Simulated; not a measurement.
Relaxed TaN (rock salt):

```
CELL_PARAMETERS angstrom
      0.00000     4.41704     4.41704
      2.20852     2.20852     4.41704
      2.20852     2.20852     0.00000
ATOMIC_POSITIONS crystal
  N  0.00000 0.00000 0.00000
  N  0.50000 0.00000 0.00000
  Ta 0.00000 0.50000 0.50000
  Ta 0.50000 0.50000 0.50000
```

The atoms are displaced by Q × the pattern below (from a DFPT mode at X = (0.5, 0.5, 0.0), largest move 1; Q in Å), at fixed cell. It is one choice among 2 degenerate patterns. (q is in reciprocal vectors of the primitive cell; the cell shown is doubled to hold the pattern.)

```json
[
 {"atom": "N1", "x": "0.000", "y": "1.000", "z": "0.000"},
 {"atom": "N2", "x": "0.000", "y": "-1.000", "z": "0.000"},
 {"atom": "Ta3", "x": "0.000", "y": "-0.881", "z": "0.000"},
 {"atom": "Ta4", "x": "0.000", "y": "0.881", "z": "0.000"}
]
```

Calculation: PBE (plane waves to 420 eV, PAW, scalar-relativistic). k mesh 18×18×18 (Γ-centred), Fermi-Dirac smearing 0.05 eV. The energy includes the smearing's −TS. With partly filled bands, energies and forces of such displacements shift with the k mesh and the smearing. Spin-orbit coupling is left out, though Ta is heavy. TaN is run without spin polarisation. TaN was relaxed with its symmetry unable to fall. This is a high-temperature form of TaN. ΔE is measured from the undisplaced structure.

The scan covers Q from -0.275 to 0.275 Å in 13 points.

Q: Which space group does the distorted structure have?

A: Cmcm (No. 63), lowered from Fm-3m.

Q: Is this a single well or a double well?

A: A double well: the undisplaced structure is a maximum between two minima.

Q: By a smooth curve, how deep is the well, measured from the undisplaced structure?

A: 57 meV/cell, cell held fixed.

Q: What is the energy change at Q = 0.275 Å?

A: 221 meV/cell.

Q: By a smooth curve through the points, how far does the most displaced atom move to reach the deepest minimum?

A: 0.140 Å from zero.

(A displaced cell: forces are minus the slopes of the energy, force constants its curvatures, and phonons follow from these.)
